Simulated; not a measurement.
Relaxing NaTl-type RaIn

Level of theory: DFT, PBEsol, scalar-relativistic, no spin polarisation; plane waves to 600 eV with PAW datasets, Γ-centred 6×6×6 mesh, 0.05 eV Gaussian smearing. The datasets are the program's generated set soft_2.

The start was a prototype's sites filled with these elements, not a measured cell.

The first cell:

```
CELL_PARAMETERS angstrom
0.00000 4.46530 4.46530
4.46530 0.00000 4.46530
4.46530 4.46530 0.00000
ATOMIC_POSITIONS crystal
Ra 0.75000 0.75000 0.75000
Ra 0.50000 0.50000 0.50000
In 0.00000 0.00000 0.00000
In 0.25000 0.25000 0.25000
```

The first steps of the search for zero pressure:

| run | level | k-mesh | kind | V (Å³/atom) | P (GPa) | gap on the mesh (eV) |
| --- | --- | --- | --- | --- | --- | --- |
| 1 | PBEsol | 6×6×6 | fixed cell | 44.52 | -2.6 | metal |
| 2 | PBEsol | 6×6×6 | fixed cell | 43.75 | -2.4 | metal |

(1) At which volume does PBEsol reach zero pressure?

Answer:

(1) 37.68 Å³/atom, about 15.4 % under the start.

The steps that followed:

| run | level | k-mesh | kind | V (Å³/atom) | P (GPa) | E − E(final) (meV/atom) | gap on the mesh (eV) |
| --- | --- | --- | --- | --- | --- | --- | --- |
| 3 | PBEsol | 6×6×6 | fixed cell | 41.56 | -1.8 | 23.9 | metal |
| 4 | PBEsol | 6×6×6 | fixed cell | 39.49 | -1.0 | 5.7 | metal |
| 5 | PBEsol | 6×6×6 | fixed cell | 37.68 | 0.0 | 0.0 | metal |

The final structure (symmetry read at 0.01 Å). The structure is cubic, space group Fd-3m (No. 227). Conventional cell: a = 8.448 Å, b = 8.448 Å, c = 8.448 Å, α = 90.00°, β = 90.00°, γ = 90.00°. Ra (site symmetry -43m) is surrounded by 4 Ra at 3.66 Å and 4 In at 3.66 Å. Around In (site symmetry -43m) lie 4 Ra at 3.66 Å and 4 In at 3.66 Å. (Shells end 15 % past the nearest neighbour.)

- At the final geometry the gap, band path included, is zero (metallic).
- The equation of state gives B0 = 23 GPa.
- Against the elements' standard states, run alike and uncorrected, the formation energy is -0.09 eV/atom.
- The runs in the table took roughly 1.5 core-minutes.

Scalar-relativistic only: spin–orbit splittings of the heavy atoms' levels are missing.
